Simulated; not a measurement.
Input and command of a plane-wave DFT calculation:

```yaml
crystal:
  lattice:
    - [0.0, 0.0, -5.7824626538]
    - [4.0892560504, -4.0892560504, 0.0]
    - [-4.0892560504, -4.0892560504, 0.0]
  atoms:
    - { symbol: Al, position: [0.25, 0.75, 0.25] }
    - { symbol: Al, position: [0.75, 0.25, 0.25] }
    - { symbol: Al, position: [0.25, 0.25, 0.75] }
    - { symbol: Al, position: [0.75, 0.75, 0.75] }
    - { symbol: Al, position: [0.25, 0.25, 0.25] }
    - { symbol: Al, position: [0.75, 0.75, 0.25] }
    - { symbol: Al, position: [0.25, 0.75, 0.75] }
    - { symbol: Al, position: [0.75, 0.25, 0.75] }
    - { symbol: Sr, position: [0.5, 0.0, 0.0] }
    - { symbol: Cu, position: [0.5, 0.5, 0.5] }
    - { symbol: Cu, position: [0.0, 0.0, 0.5] }
basis:
  ecutwfc: 420
  xc_grid: 2
kpoints:
  mp_grid: { grid: [4, 4, 4], shift: [0.5, 0.5, 0.5] }
hamiltonian:
  xc: pbe
scf:
  occupations: { method: gaussian, width: 0.1 }
output:
  forces: true
  stress: false
  eigenvalues: true
  write_density: true
  write_potential: true
  elf: true
  volumetric_format: npy
relax:
  adjacent_minimum: "off"
  f_tol: 0.02
  max_steps: 60
```

```bash
dft run input.yaml --threads 4 --pin off --max-ram 8192MiB --backend cpu --events-out ev --progress --plain --runs-dir out
```

Processor: Intel(R) Xeon(R) Processor @ 2.50GHz (Skylake/Cascade Lake), 4 threads, on a host shared with other jobs.

Question: How long does it run, and how much memory does it take?

Answer: About 31 s on 4 threads of Intel(R) Xeon(R) Processor @ 2.50GHz (Skylake/Cascade Lake), on a shared host, peak memory 0.6 GiB. It solves 47 bands at 8 k points (the mesh reduced by the symmetry that the task leaves, which can be less than the crystal's) with about 3791 plane waves, in 37 SCF iterations over 6 ionic steps.
